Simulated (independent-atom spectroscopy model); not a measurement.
Model calculation of the specular X-ray reflectivity by Parratt recursion with Névot-Croce roughness and Henke factors; no beam divergence or background; θ is the grazing angle of incidence, not 2θ. Photon energy 8047.8 eV (λ = 1.5406 Å).

**Question.** A film of In lies on MgO (density 3.58 g/cm³, roughness 0.35 nm). What thickness, density and surface roughness give this curve?

```
θ (°)  log₁₀ R
  0.1    -0.03
 0.15    -0.04
  0.2    -0.06
 0.25    -0.09
  0.3    -0.17
 0.35    -0.36
  0.4    -0.78
 0.45    -1.55
  0.5    -1.70
 0.55    -1.60
  0.6    -1.76
 0.65    -2.16
  0.7    -2.65
 0.75    -2.58
  0.8    -2.41
 0.85    -2.45
  0.9    -2.70
 0.95    -3.12
    1    -3.33
 1.05    -3.10
  1.1    -2.99
 1.15    -3.06
  1.2    -3.33
 1.25    -3.72
  1.3    -3.78
 1.35    -3.54
  1.4    -3.45
 1.45    -3.54
  1.5    -3.80
 1.55    -4.16
  1.6    -4.15
 1.65    -3.93
  1.7    -3.85
 1.75    -3.94
  1.8    -4.19
 1.85    -4.51
  1.9    -4.49
 1.95    -4.28
    2    -4.20
 2.05    -4.28
  2.1    -4.52
 2.15    -4.81
  2.2    -4.79
 2.25    -4.60
  2.3    -4.52
 2.35    -4.60
  2.4    -4.81
 2.45    -5.07
  2.5    -5.07
 2.55    -4.90
```

**Answer.** The curve was made with thickness 14.5 nm, density 6.75 g/cm³ and roughness 0.23 nm. In a fit the fringe spacing fixes the thickness, the fringe contrast, and the critical angle where the film's is the higher one, the density, and the decay at high angle the roughness. Three successive clear minima on this grid, from 1.85° to 2.45°, give λ/(2Δsin θ) ≈ 15 nm without a refraction correction.
